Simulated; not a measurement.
Here is the system:

AlB₂ in space group P6/mmm (No. 191; Al on 1a, B on 2d), a = 2.995 Å, b = 2.995 Å, c = 3.262 Å, α = 90.00°, β = 90.00°, γ = 120.00°.

This is the r²SCAN-relaxed structure.

Task: All from plane-wave PAW r²SCAN, unless another level is named. Give the electronic character.

Result: metallic (no gap).

Task: Next, the formation energy from the elements (no fitted shifts)?

Result: -0.045 eV/atom.

Task: Predict the density of states at the Fermi level.

Result: 0.12 states/eV per atom (mean over ±0.08 eV).

Symmetry was held in the r²SCAN relaxation; of distortions, only those at the zone centre were tested. The references are the lowest solids computed at this level, not always the standard phases.

Potentials: the later of the program's two PAW sets.
